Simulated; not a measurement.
# Ge₅Pd and its competing phases

Computed with DFT PBE, scalar-relativistic, plane waves, PAW. All cells share a 420 eV cutoff and Γ-centred k meshes spaced at most about 0.3 Å⁻¹ (about 0.25 or finer for metals, 2π included). No spin polarisation.

Formation energies are uncorrected and refer to the elements' standard structures at the same level.

These are static total energies at zero pressure.

The competitors are the elements and 5 reference phases of this chemical system (from databases or known types: Ge8Pd21, GePd, GePd2, GePd3, GePd5), relaxed at the same level; other known phases may be missing.

The candidate was reached from: Mg5Cd type (P-6m2).

Space group P-6m2 (No. 187). a = 3.024 Å, b = 3.024 Å, c = 13.995 Å, α = 90.00°, β = 90.00°, γ = 120.00°
```json
{"atom": "Ge", "site": "2i", "symmetry": "3m.", "x": "0.6667", "y": "0.3333", "z": "0.8542"}
{"atom": "Ge", "site": "2g", "symmetry": "3m.", "x": "0.0000", "y": "0.0000", "z": "0.6768"}
{"atom": "Ge", "site": "1f", "symmetry": "-6m2", "x": "0.6667", "y": "0.3333", "z": "0.5000"}
{"atom": "Pd", "site": "1a", "symmetry": "-6m2", "x": "0.0000", "y": "0.0000", "z": "0.0000"}
```

Question: Is it stable, and against what?

Answer: Not stable. Its formation energy is 0.143 eV/atom. The lowest competing mixture at this composition is this:

| phase | space group | source | share of atoms | ΔE_f (eV/atom) |
| --- | --- | --- | --- | --- |
| Ge | - | element | 0.6667 | -0.0032 |
| GePd | Pnma (No. 62) | Materials Project | 0.3333 | -0.456 |

The lowest database cell of Ge (-0.0032) lies slightly below the reference, hence the non-zero entry.

The mixture lies at -0.154 eV/atom, and the candidate lies 0.30 eV/atom above it. The candidate matches no cell in the subsets of the Crystallography Open Database and the Materials Project at hand. A phase this far over the hull is unlikely to be made.
